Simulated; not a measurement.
RbH (rock salt, space group No. 225) under volume change, DFT-LDA with PAW potentials, scaled uniformly.

| V (Å³/atom) | E − E(relaxed) (meV/atom) | P (GPa) | gap on the k-mesh (eV) |
|---|---|---|---|
| 22.038 | 10.5 | 1.66 | 2.30 |
| 22.765 | 4.4 | 1.03 | 2.35 |
| 23.491 | 1.1 | 0.48 | 2.39 |
| 24.218 | 0.0 | 0.00 | 2.43 |
| 24.944 | 1.0 | -0.41 | 2.46 |
| 25.671 | 3.6 | -0.77 | 2.48 |
| 26.397 | 7.9 | -1.08 | 2.51 |

Task: What does a third-order Birch–Murnaghan fit give for V₀, B₀ and B′?

Result: V₀ = 24.22 Å³/atom, B₀ = 14.7 GPa, B′ = 3.8.

Task: How does the gap respond to pressure near equilibrium?

Result: dE_g/d ln V ≈ 1.1 eV, so dE_g/dP = −(dE_g/d ln V)/B₀ ≈ -77 meV/GPa (for the gap sampled on this mesh).

Space group Fm-3m (rock salt). The workflow started from a Materials Project entry (that database holds measured and hypothetical structures alike); the Crystallography Open Database files this formula in space group No. 225, but the cells were not matched. Its standing as an ambient phase is unchecked. Symmetry was held in the LDA relaxation; phonons on a q-mesh show no instability. Scalar-relativistic: spin–orbit coupling is off unless named, which matters more the heavier the elements.

Potentials: the later of the program's two PAW sets.
